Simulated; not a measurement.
PbS (NiAs type, P6_3/mmc) under volume change, HSE06 (plane waves, PAW), shape and atoms relaxed at each volume.

```csv
V (Å³/atom),E − E(relaxed) (meV/atom),P (GPa),gap on the k-mesh (eV)
26.131,(withheld),(withheld),(withheld)
26.939,0.0,-0.02,0.30
27.747,4.0,-1.54,0.39
28.555,(withheld),(withheld),(withheld)
29.364,32.3,-3.96,0.54
```

**Question.** Fill in the missing entries.

**Answer.** 
- 28.555, E − E(relaxed) (meV/atom): 15.1
- 28.555, P (GPa): -2.84
- 28.555, gap on the k-mesh (eV): 0.47
- 26.131, E − E(relaxed) (meV/atom): 4.3
- 26.131, P (GPa): 1.76
- 26.131, gap on the k-mesh (eV): 0.19

**Question.** What does a third-order Birch–Murnaghan fit give for V₀, B₀ and B′?

**Answer.** V₀ = 26.93 Å³/atom, B₀ = 54.8 GPa, B′ = 4.2.

A made-up cell: these elements were put on the sites of a structure type; neither database checked (COD, Materials Project) lists it. It is not the phase usual at ambient conditions (space group No. 225). The cell was relaxed with HSE06 under the symmetry of its start; its stability against distortions is not shown here. Scalar-relativistic: spin–orbit coupling is off unless named, which matters more the heavier the elements.

Potentials: the later of the program's two PAW sets.
